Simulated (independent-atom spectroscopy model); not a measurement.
LuAl₂: ion backscattering

Material: LuAl₂, density 6.63 g/cm³ (from a DFT-relaxed cell). Simulated ion backscattering from a thin film (Rutherford cross sections with L'Ecuyer screening, mean atomic weights, no energy loss or resonances); ideal resolution, and atoms about as light as the ion give no peak.

Input settings:

```yaml
task: "rbs"
elements: ["Lu", "Al"]
counts: [1, 2]
density: 6.63   # g/cm^3
ion: "He"
ion_energy: 2.0   # MeV
scattering_angle: 165   # deg
```

Conditions: 2 MeV ⁴He ions, scattering angle 165°.

| energy (keV) | assignment | relative intensity | kinematic factor | cross section (b/sr) |
| --- | --- | --- | --- | --- |
| 1111 | Al | 6.5 | 0.5556 | 0.217 |
| 1828 | Lu | 100.0 | 0.9140 | 6.65 |

**Question.** How do the shares of the listed intensity compare with the atomic fractions?

**Answer.** Lu: 93.9 % of the intensity, 33.3 % of the atoms; Al: 6.1 % of the intensity, 66.7 % of the atoms. The Rutherford cross section grows roughly as Z².
